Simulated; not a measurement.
## AcP in the zincblende structure

Level of theory: DFT, PBE, scalar-relativistic, no spin polarisation; plane waves to 600 eV with PAW datasets, 10×10×10 k-mesh, Gaussian smearing of 0.05 eV. The datasets are the program's generated set soft_2.

```cif
data_structure
_symmetry_space_group_name_H-M 'P 1'
_symmetry_Int_Tables_number 1
_cell_length_a 4.8560
_cell_length_b 4.8560
_cell_length_c 4.8560
_cell_angle_alpha 60.000
_cell_angle_beta 60.000
_cell_angle_gamma 60.000
_cell_volume 80.97
loop_
_atom_site_label
_atom_site_type_symbol
_atom_site_fract_x
_atom_site_fract_y
_atom_site_fract_z
_atom_site_occupancy
Ac1 Ac 0.00000 0.00000 0.00000 1
P1 P 0.25000 0.25000 0.25000 1
```

The start was a prototype's sites filled with these elements, not a measured cell.

Task: Which orbitals make up the states within about 0.6 eV of each band edge?

Result: Valence edge: P 3p 71 %, Ac 6d 19 %. Conduction edge: Ac 6d 80 %. Shares are among the projected shells; the gap is 1.31 eV.

Density of states (tetrahedra, averaged over 0.4 eV; states/eV per cell of 2 atoms; energy in eV from the Fermi level; projections on Löwdin-orthogonalised atomic orbitals, summed over sites):

```
    E  total  Ac 6d  Ac 5f  P 3p  Ac 7s  P 3s
-2.85    0.0    0.0    0.0   0.0    0.0   0.0
-2.45    1.7    0.5    0.0   0.9    0.2   0.0
-2.05    3.3    0.7    0.1   1.9    0.5   0.0
-1.65    3.9    1.3    0.1   2.4    0.0   0.0
-1.25    3.9    1.0    0.2   2.5    0.0   0.0
-0.85    2.2    0.3    0.2   1.6    0.0   0.0
-0.45    0.0    0.0    0.0   0.0    0.0   0.0
-0.05    0.0    0.0    0.0   0.0    0.0   0.0
 0.35    0.0    0.0    0.0   0.0    0.0   0.0
 0.75    0.1    0.1    0.0   0.0    0.0   0.0
 1.15    2.1    1.6    0.1   0.1    0.1   0.1
 1.55    1.5    0.9    0.2   0.1    0.1   0.0
 1.95    1.3    0.8    0.2   0.1    0.1   0.0
 2.35    3.8    2.4    0.6   0.4    0.2   0.0
 2.75    2.7    1.7    0.5   0.2    0.1   0.0
 3.15    2.7    1.7    0.6   0.2    0.1   0.0
 3.55    1.5    0.8    0.5   0.0    0.1   0.0
 3.95    2.3    0.7    1.1   0.1    0.2   0.1
 4.35    4.3    1.4    2.3   0.1    0.2   0.1
 4.75    5.9    1.5    3.6   0.1    0.3   0.1
 5.15    8.0    1.3    5.7   0.2    0.5   0.1
```

Formal charges Ac³⁺, P³⁻ balance and leave closed shells on every ion, so a band insulator is expected, and the gap is 1.31 eV.

The valence edge mixes anion p with metal states, so the bond is partly covalent and the gap isn't a plain transfer from P to Ac.

Kohn–Sham gaps of semilocal functionals lie under measured ones, often by a third or more. No spin–orbit coupling, a notable omission for heavy elements.

Run time: the PBE single point behind this (2 atoms in its input) took 47 s (wall time) on 2 threads (processor not recorded). The program was a development build.
